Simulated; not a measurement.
GaN in space group Pm-3n (No. 223; Ga on 6c, N on 6d) at seven volumes, the unnamed program at the PBE level (PAW), scaled uniformly. One row is withheld.

```tsv
V (Å³/atom)	P (GPa)	gap on the k-mesh (eV)
13.114	15.93	1.83
13.546	9.74	1.73
13.979	4.48	1.62
14.411	0.01	1.50
14.843	?	?
15.276	-7.00	1.25
15.708	-9.71	1.12
```

Task: Fit the shown pressures and predict the withheld one.

Result: P = (3/2)B₀(x^(7/2) − x^(5/2))[1 + (3/4)(B′ − 4)(x − 1)] with x = (V₀/V)^(2/3). Least squares on the six rows gives V₀ = 14.413 Å³/atom, B₀ = 137 GPa, B′ = 4.45. At V = 14.843, x = 0.9806 and P = -3.77 GPa. The run itself gave -3.78 GPa.

Task: Do the same for the gap.

Result: A parabola in y = ln(V/V₀) gives E_g = 1.50 + (-4.0)y + (-5)y² eV; at y = 0.0294 that is 1.38 eV. The run gave 1.37 eV.

The start of the workflow was typed in or built on a structure type; neither database checked (COD, Materials Project) lists it. It is neither wurtzite (space group No. 186), the phase usual at ambient conditions, nor the metastable zinc blende form (No. 216). The PBE relaxation kept the symmetry of its start; whether a distortion lowers the energy is not shown. Scalar-relativistic: spin–orbit coupling is off unless named, which matters more the heavier the elements.

Potentials: the later of the program's two PAW sets.
